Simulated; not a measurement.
Input:

Input:
```yaml
crystal:
  lattice:
    - [3.6890502916, 0.0, 0.0]
    - [0.0, 3.3360740054, 0.0]
    - [0.0, 0.0, 7.3802214635]
  atoms:
    - { symbol: Pt, position: [0.25, 0.0, 0.8598694484] }
    - { symbol: Pt, position: [0.75, 0.0, 0.1401305516] }
    - { symbol: Te, position: [0.25, 0.5, 0.2803095165] }
    - { symbol: Te, position: [0.75, 0.5, 0.7196904835] }
kpoints:
  mp_grid: { grid: [11, 12, 6] }
basis: { xc_grid: 2 }
hamiltonian:
  xc: pbesol
  pseudopotentials: { paw: { folder: ./paw }, kind: paw }
scf:
  occupations: { method: gaussian, width: 0.05 }
relax:
  f_tol: 0.002
  max_steps: 60
  cell: { stress_tol: 0.008 }
output: { eigenvalues: true }
```

Output (shortened):

```
Pseudopotential: Pt, paw, valence charge 18
Pseudopotential: Te, paw, valence charge 16
Functional definition: PBEsol
Crystal: 4 atoms, lattice volume = 90.828 Å³
Basis set: ecut = 420 eV, 1787 PW (Γ), exchange–correlation on 50×48×100 points (8 copies of the dense FFT grid, shifted against one another)
Bands: 41, of which v1, the nominal top of the filled ones, is band 34 counted from 1 (33 counted from 0)
Symmetry: 8 space group operations
Space group: Pmma (ITA 51), of the structure as read, at distance tolerance 4.5e-5 Å
k-points: 168 of 792
SCF 1 converged in 8 iterations: F = -38574.161467 eV  dr2 = 6.30e-8
relax step   1: F+E_penalty+E_count = -38574.16146676 eV  Δ(F+E_penalty+E_count) = +0.000e0 eV  max|allowed force component| = 1.260e-2 eV/Å  Δτ_max = 0.0000 Å  P = +0.024 GPa  Ω = 90.828 Å³  (8 SCF iters, dr2 threshold 1.00e-7 eV, accepted)
Crystal: 4 atoms, lattice volume = 91.523 Å³
Basis set: ecut = 420 eV, 1779 PW (Γ), exchange–correlation on 50×48×100 points (8 copies of the dense FFT grid, shifted against one another)
SCF 2 converged in 6 iterations: F = -38574.173784 eV  dr2 = 4.82e-9
relax step   2: F+E_penalty+E_count = -38574.17378432 eV  Δ(F+E_penalty+E_count) = -1.232e-2 eV  max|allowed force component| = 3.421e-2 eV/Å  Δτ_max = 0.0097 Å  P = -0.117 GPa  Ω = 91.523 Å³  energy of the carried Pulay correction = -2.289e-4 eV  (6 SCF …
Crystal: 4 atoms, lattice volume = 93.272 Å³
Basis set: ecut = 420 eV, 1813 PW (Γ), exchange–correlation on 50×48×100 points (8 copies of the dense FFT grid, shifted against one another)
SCF 3 converged in 6 iterations: F = -38574.154751 eV  dr2 = 5.46e-8
relax step   3: F+E_penalty+E_count = -38574.15475115 eV  Δ(F+E_penalty+E_count) = +1.903e-2 eV  max|allowed force component| = 3.504e-1 eV/Å  Δτ_max = 0.0929 Å  P = +0.886 GPa  Ω = 93.272 Å³  energy of the carried Pulay correction = -7.967e-4 eV  (6 SCF …
Crystal: 4 atoms, lattice volume = 91.658 Å³
Basis set: ecut = 420 eV, 1771 PW (Γ), exchange–correlation on 50×48×100 points (8 copies of the dense FFT grid, shifted against one another)
the search or the solves at the SCF's close seem to have found levels that the self-consistency loop had missed (the run counts 1) …
SCF 4 converged in 10 iterations: F = -38574.178917 eV  dr2 = 4.36e-13
relax step   4: F+E_penalty+E_count = -38574.17891721 eV  Δ(F+E_penalty+E_count) = -5.133e-3 eV  max|allowed force component| = 1.954e-2 eV/Å  Δτ_max = 0.0109 Å  P = +0.003 GPa  Ω = 91.658 Å³  energy of the carried Pulay correction = -2.730e-4 eV  (10 SCF iters, accepted)
Crystal: 4 atoms, lattice volume = 91.967 Å³
SCF 5 converged in 6 iterations: F = -38574.178547 eV  dr2 = 4.94e-9
relax step   5: F+E_penalty+E_count = -38574.17854673 eV  Δ(F+E_penalty+E_count) = +3.705e-4 eV  max|allowed force component| = 2.447e-2 eV/Å  Δτ_max = 0.0124 Å  P = -0.620 GPa  Ω = 91.967 Å³  energy of the carried Pulay correction = -3.740e-4 eV  (6 SCF …
Crystal: 4 atoms, lattice volume = 91.617 Å³
SCF 6 converged in 9 iterations: F = -38574.179712 eV  dr2 = 9.71e-13
relax step   6: F+E_penalty+E_count = -38574.17971174 eV  Δ(F+E_penalty+E_count) = -7.945e-4 eV  max|allowed force component| = 4.441e-3 eV/Å  Δτ_max = 0.0043 Å  P = -0.069 GPa  Ω = 91.617 Å³  energy of the carried Pulay correction = -2.597e-4 eV  (9 SCF iters, accepted)
Crystal: 4 atoms, lattice volume = 91.264 Å³
SCF 7 converged in 6 iterations: F = -38574.180358 eV  dr2 = 1.98e-9
relax step   7: F+E_penalty+E_count = -38574.18035784 eV  Δ(F+E_penalty+E_count) = -6.461e-4 eV  max|allowed force component| = 2.420e-2 eV/Å  Δτ_max = 0.0119 Å  P = -0.148 GPa  Ω = 91.264 Å³  energy of the carried Pulay correction = -1.438e-4 eV  (6 SCF …
Crystal: 4 atoms, lattice volume = 90.689 Å³
SCF 8 converged in 5 iterations: F = -38574.180686 eV  dr2 = 2.55e-8
relax step   8: F+E_penalty+E_count = -38574.18068650 eV  Δ(F+E_penalty+E_count) = -3.287e-4 eV  max|allowed force component| = 1.762e-2 eV/Å  Δτ_max = 0.0141 Å  P = +0.105 GPa  Ω = 90.689 Å³  energy of the carried Pulay correction = +4.593e-5 eV  (5 SCF …
Crystal: 4 atoms, lattice volume = 90.978 Å³
SCF 9 converged in 5 iterations: F = -38574.180798 eV  dr2 = 9.93e-9
relax step   9: F+E_penalty+E_count = -38574.18079764 eV  Δ(F+E_penalty+E_count) = -1.111e-4 eV  max|allowed force component| = 2.287e-3 eV/Å  Δτ_max = 0.0071 Å  P = +0.013 GPa  Ω = 90.978 Å³  energy of the carried Pulay correction = -4.954e-5 eV  (5 SCF …
Crystal: 4 atoms, lattice volume = 91.016 Å³
SCF 10 converged in 5 iterations: F = -38574.180792 eV  dr2 = 5.87e-10
relax step  10: F+E_penalty+E_count = -38574.18079243 eV  Δ(F+E_penalty+E_count) = +5.210e-6 eV  max|allowed force component| = 5.379e-4 eV/Å  Δτ_max = 0.0008 Å  P = +0.003 GPa  Ω = 91.016 Å³  energy of the carried Pulay correction = -6.205e-5 eV  (5 SCF …
Crystal: 4 atoms, lattice volume = 91.015 Å³
SCF 11 converged in 5 iterations: F = -38574.180793 eV  dr2 = 8.34e-12
relax step  11: F+E_penalty+E_count = -38574.18079338 eV  Δ(F+E_penalty+E_count) = -9.428e-7 eV  max|allowed force component| = 1.660e-4 eV/Å  Δτ_max = 0.0001 Å  P = -0.001 GPa  Ω = 91.015 Å³  energy of the carried Pulay correction = -6.157e-5 eV  (5 SCF …
Crystal: 4 atoms, lattice volume = 91.015 Å³
SCF 12 converged in 8 iterations: F = -38574.180761 eV  dr2 = 9.47e-14
relax step  12: F+E_penalty+E_count = -38574.18076097 eV  Δ(F+E_penalty+E_count) = +3.241e-5 eV  max|allowed force component| = 2.240e-4 eV/Å  Δτ_max = 0.0000 Å  P = -0.004 GPa  Ω = 91.015 Å³  stress off target by 6.12e-3 GPa  SCF on the basis re-selected at …
SCF converged after 8 iterations
Free energy (F): -38574.180761 eV
Harris-Foulkes:  -38574.180761 eV  (|F-HF|=1.46e-11)
Internal energy: -38574.178411 eV  (E = F + TS)
E sigma→0 (E₀):  -38574.179586 eV
Entropy (-TS):   -0.002350 eV (-0.588 meV/atom)
Fermi energy:    14.584992 eV
--- Per-component energies (eV) ---
  E_band       = -933.582721
  E_kinetic    = 1544.605987
  E_local      = -7708.409489  (includes V_loc(G=0)·N_el)
  E_nonlocal   = 549.891214
  E_hartree    = 3429.008128
  E_xc         = -706.951225
  E_vxc        = -747.976137  (∫ρ·V_xc dr)
  E_paw        = -27877.494285  (= ΣΔE_a)
  E_vpaw       = -1429.712919  (= ΣTr[D̂ρ^β])
  E_aug_tail   = 0.002369  (compensation charges beyond the density's cutoff)
  E_ewald      = -7806.154795
  E_core_change = 1.323685  (= ΣΔE_core)
  E_smearing   = -0.002350  (= −TS)
  E_closure    = 0.000000  (closes the sum)
  Σ components = -38574.180761   (vs F -38574.180761, Δ=0.00e0)
--- Forces (eV/Å), atoms counted from 1 ---
  atom   1  Pt     0.00000000     0.00000000    -0.00022400
  atom   2  Pt     0.00000000     0.00000000     0.00022400
  atom   3  Te     0.00000000     0.00000000    -0.00022218
  atom   4  Te     0.00000000     0.00000000     0.00022218
  max |Σ_I F_I| component: 0.0 eV/Å
--- Stress (GPa, compression-positive) ---
       -0.002426       0.000000       0.000000
        0.000000      -0.006120       0.000000
        0.000000       0.000000      -0.004572
  P = ⅓ Tr σ = -0.0044 GPa (-0.044 kbar)
--- Band table (eV; the first three rows and the last of 168) ---
  k-point 0: bands = ["-83.9264", "-83.9141", "-38.2446", "-38.1447", "-38.0995", "-38.0751", "-37.9749", "-37.8314", "-23.0133", "-23.0126", "-22.9993", "-22.9988", "-22.9532", "-22.9514", "-22.9439", "-22.9382", "-22.9376", "-22.9349", "0.7751", "1.6428", …
  k-point 1: bands = ["-83.9264", "-83.9141", "-38.2446", "-38.1447", "-38.0995", "-38.0751", "-37.9749", "-37.8314", "-23.0133", "-23.0126", "-22.9993", "-22.9988", "-22.9532", "-22.9514", "-22.9438", "-22.9383", "-22.9375", "-22.9350", "0.8234", "1.5715", …
  k-point 2: bands = ["-83.9264", "-83.9141", "-38.2446", "-38.1447", "-38.0995", "-38.0751", "-37.9749", "-37.8314", "-23.0133", "-23.0126", "-22.9993", "-22.9989", "-22.9532", "-22.9514", "-22.9437", "-22.9385", "-22.9374", "-22.9351", "0.9611", "1.3892", …
  k-point 167: bands = ["-83.9207", "-83.9189", "-38.2270", "-38.2145", "-38.1046", "-38.1010", "-37.8943", "-37.8756", "-23.0067", "-23.0066", "-22.9828", "-22.9828", "-22.9573", "-22.9571", "-22.9450", "-22.9442", "-22.9263", "-22.9260", "3.0842", "3.1489", …
--- Relaxed structure (11 steps of the walk, 9 accepted, 1 SCFs on fresh bases) ---
  F+E_penalty+E_count = -38574.18076097 eV   max|allowed force component| = 2.240e-4 eV/Å   (the final SCF, on the basis selected at the relaxed cell)
  cell:  # Å, volume = 91.0145 Å³
    - [3.600813252550786, 0.0, 0.0]
    - [0.0, 3.4941970714211776, 0.0]
    - [0.0, 0.0, 7.233736589533334]
  atoms:
    - { symbol: Pt, position: [0.25, 0.0, 0.8561379813698228] }
    - { symbol: Pt, position: [0.7500000000000001, 0.0, 0.14386201863017714] }
    - { symbol: Te, position: [0.25, 0.49999999999999994, 0.2787479936434239] }
    - { symbol: Te, position: [0.7500000000000001, 0.49999999999999994, 0.7212520063565762] }
```

Cost: around 10 core-minutes (rough) on shared cores.

The start of the workflow was typed in or built on a structure type; neither database checked (COD, Materials Project) lists it. COD files the formula under space group No. 166, 194. Whether it is the stable phase at ambient conditions was not checked. Symmetry was held in the PBEsol relaxation; whether a distortion lowers the energy is not shown. The run is not spin-polarised. Spin–orbit coupling is left out wherever it is not named.

Potentials: the earlier of the program's two PAW sets. The files were generated under PBE; for other functionals the program regenerates the frozen cores, and for LDA and PBEsol the local potential too.

The program is a plane-wave DFT code.
